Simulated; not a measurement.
Si3Ge:
Space group P-4m2 (No. 115); a = b = 3.881 Å, c = 5.478 Å, α = β = γ = 90.00°

| atom | site | symmetry | x | y | z |
|---|---|---|---|---|---|
| Si | 2g | 2mm. | 0.0000 | 0.5000 | 0.2448 |
| Si | 1a | -4m2 | 0.0000 | 0.0000 | 0.0000 |
| Ge | 1c | -4m2 | 0.5000 | 0.5000 | 0.5000 |

Relaxed with PBEsol.

### Question
Which orbitals make up the states near the band edges in PBEsol in a plane-wave PAW code?

### Answer
Top 1 eV of the valence band: Si 3p 69 %, Ge 4p 27 %. Bottom 1 eV of the conduction band: Si 3p 47 %, Si 3s 17 %, Ge 4p 12 %, Ge 4s 9 %, outside the projected shells 15 %. Projections are on Löwdin-orthogonalised atomic valence shells; empty p or d shells of many metals are not among them.

### Question
Tabulate the density of states.

### Answer
States/eV per cell of 4 atoms, in 0.25 eV bins, energy from the valence-band maximum.

```csv
E (eV),total,Si 3p,Ge 4p,Si 3s
-7.85,0.12,0.03,0.02,0.07
-7.60,0.56,0.14,0.09,0.30
-7.35,1.17,0.33,0.15,0.56
-7.10,2.23,0.83,0.29,0.84
-6.85,2.18,0.85,0.31,0.79
-6.60,1.51,0.59,0.22,0.56
-6.35,1.19,0.47,0.17,0.44
-6.10,0.92,0.37,0.13,0.34
-5.85,0.83,0.34,0.12,0.30
-5.60,0.78,0.33,0.11,0.28
-5.35,0.69,0.30,0.09,0.24
-5.10,0.58,0.26,0.08,0.19
-4.85,0.52,0.25,0.07,0.16
-4.60,0.55,0.29,0.07,0.14
-4.35,1.11,0.74,0.22,0.11
-4.10,2.25,1.53,0.53,0.14
-3.85,2.27,1.51,0.53,0.17
-3.60,1.96,1.29,0.44,0.17
-3.35,2.33,1.60,0.52,0.16
-3.10,2.63,1.85,0.57,0.15
-2.85,2.79,2.00,0.63,0.11
-2.60,2.80,2.02,0.62,0.11
-2.35,2.93,2.11,0.65,0.11
-2.10,2.50,1.80,0.57,0.08
-1.85,2.46,1.75,0.60,0.06
-1.60,2.38,1.65,0.63,0.05
-1.35,2.06,1.38,0.61,0.04
-1.10,1.60,1.08,0.47,0.03
-0.85,1.00,0.69,0.27,0.02
-0.60,0.64,0.44,0.17,0.01
-0.35,0.38,0.26,0.11,0.00
-0.10,0.09,0.06,0.03,0.00
0.15,0.00,0.00,0.00,0.00
0.40,0.05,0.02,0.00,0.00
0.65,0.29,0.14,0.03,0.04
0.90,0.60,0.28,0.07,0.10
1.15,0.99,0.46,0.12,0.18
1.40,1.42,0.65,0.17,0.27
1.65,2.20,1.01,0.27,0.43
1.90,2.88,1.32,0.34,0.59
2.15,2.99,1.42,0.34,0.60
2.40,2.82,1.33,0.37,0.54
2.65,2.21,1.01,0.34,0.35
2.90,2.04,0.95,0.31,0.28
3.15,2.61,1.31,0.42,0.27
3.40,4.04,2.00,0.71,0.38
3.65,3.46,1.70,0.60,0.32
3.90,2.79,1.39,0.45,0.24
4.15,2.46,1.21,0.40,0.20
4.40,2.30,1.07,0.35,0.18
4.65,2.62,1.19,0.38,0.21
4.90,2.47,1.11,0.35,0.21
5.15,2.46,1.06,0.32,0.21
```

The start of the workflow was typed in or built on a structure type; neither database checked (COD, Materials Project) lists it. Its standing as an ambient phase is unchecked. The PBEsol relaxation kept the symmetry of its start; of distortions, only those at the zone centre were tested. Scalar-relativistic: spin–orbit coupling is off unless named, which matters more the heavier the elements.

Potentials: the earlier of the program's two PAW sets. The files were generated under PBE; for other functionals the program regenerates the frozen cores, and for LDA and PBEsol the local potential too.
